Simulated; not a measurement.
MgSiN$_{2}$:
```xyz
16
Lattice="5.3118 0.0000 0.0000 0.0000 6.4996 0.0000 0.0000 0.0000 5.0300" Properties=species:S:1:pos:R:3 pbc="T T T"
Mg     3.1066     5.7015     4.9727
Mg     2.2052     0.7981     2.4576
Mg     4.8611     2.4517     2.4576
Mg     0.4507     4.0479     4.9727
Si     0.3711     0.8153     0.0003
Si     4.9407     5.6842     2.5153
Si     2.2848     4.0651     2.5153
Si     3.0270     2.4345     0.0003
N      3.2383     5.4882     2.0652
N      2.0735     1.0114     4.5802
N      4.7294     2.2384     4.5802
N      0.5824     4.2611     2.0652
N      2.9124     2.6299     1.7444
N      2.3994     3.8697     4.2595
N      5.0553     5.8797     4.2595
N      0.2565     0.6199     1.7444
```

Relaxed with PBE. Special points in fractions of this cell's reciprocal vectors: Γ (0.000, 0.000, 0.000); X (0.500, 0.000, 0.000); S (0.500, 0.500, 0.000); Y (0.000, 0.500, 0.000); Z (0.000, 0.000, 0.500); U (0.500, 0.000, 0.500); R (0.500, 0.500, 0.500); T (0.000, 0.500, 0.500).

Problem. List the band energies nearest the valence-band maximum at these points for PBE (plane waves, PAW).

Solution. In eV from the valence-band maximum; about four levels below and three above (degenerate sets whole), none deeper than 8.9 eV; points with the same levels are listed once.

| k | below | above |
|---|---|---|
| Γ | -0.65 -0.54 -0.49 -0.41 | 3.97 5.39 5.55 |
| X | -0.44 -0.44 -0.40 -0.40 | 5.13 5.13 6.02 6.02 |
| S | -0.63 -0.63 -0.38 -0.38 | 6.11 6.11 6.33 6.33 |
| Y | -0.76 -0.76 -0.75 -0.75 | 5.15 5.15 5.67 5.67 |
| Z | -0.67 -0.67 -0.42 -0.42 | 5.29 5.29 5.78 5.78 |
| U | -0.45 -0.45 -0.45 -0.45 | 5.33 5.33 5.33 5.33 |
| R | -0.41 -0.41 -0.37 -0.37 | 5.38 5.38 6.16 6.16 |
| T | -0.75 -0.75 0.00 0.00 | 5.89 5.89 6.41 6.41 |

Space group Pna2_1. Symmetry was held in the PBE relaxation.

Potentials: the earlier of the program's two PAW sets.
